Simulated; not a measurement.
Starting cell, Ca3BiN (anti-perovskite):

```
CELL_PARAMETERS angstrom
      4.88522     0.00000     0.00000
      0.00000     4.88522     0.00000
      0.00000     0.00000     4.88522
ATOMIC_POSITIONS crystal
  Ca 0.50000 0.00000 0.50000
  Ca 0.00000 0.50000 0.50000
  Ca 0.50000 0.50000 0.00000
  Bi 0.00000 0.00000 0.00000
  N  0.50000 0.50000 0.50000
```

Two-dimensional scan of atom 5 (N, nearest neighbour Ca at 2.443 Å; its periodic images, 4.9 Å or more away, move with it): u runs along (1.000, 0.000, 0.000), v along (0.000, 1.000, 0.000) (Cartesian). Cell and other atoms are fixed.

The numbers are results of r2SCAN (plane waves to 500 eV, PAW, scalar-relativistic), not measurements. k mesh 6×6×6 (Γ-centred), Fermi-Dirac smearing 0.05 eV. E stands for the smeared free energy. Ca3BiN was relaxed with its symmetry unable to fall. Spin-orbit coupling is left out, though Bi is heavy.

Changes of ΔE (meV/cell) from the point u = 0.000 Å, v = 0.000 Å when one coordinate moves alone (two changes are said to add if the coupling is within 5 % of the smaller one, nearly so within 20 %):

```
point                      change
-------------------------  ------
u = 0.000 Å, v = -0.370 Å   402.8
u = 0.000 Å, v = -0.185 Å    82.9
u = -0.370 Å, v = 0.000 Å   402.8
u = -0.185 Å, v = 0.000 Å    82.9
u = 0.185 Å, v = 0.000 Å     82.9
u = 0.370 Å, v = 0.000 Å    402.8
u = 0.000 Å, v = 0.185 Å     82.9
u = 0.000 Å, v = 0.370 Å    402.8
```

**Question.** What is the change at u = 0.185 Å, v = -0.370 Å, where both move, and how far is it from the sum?

**Answer.** The sum of the single changes is 82.9 + (402.8) = 485.7; the calculation gives 463.2, so the coupling contributes -22.5 (over 20 % of the smaller single change, not additive).

**Question.** Do the two effects add at u = 0.370 Å, v = -0.370 Å? Give the computed change.

**Answer.** The sum of the single changes is 402.8 + (402.8) = 805.6; the calculation gives 709.4, so the coupling contributes -96.2 (over 20 % of the smaller single change, not additive).

(For displaced atoms, the force is minus the slope of the energy, and its curvature is a force constant, which sets phonon frequencies.)
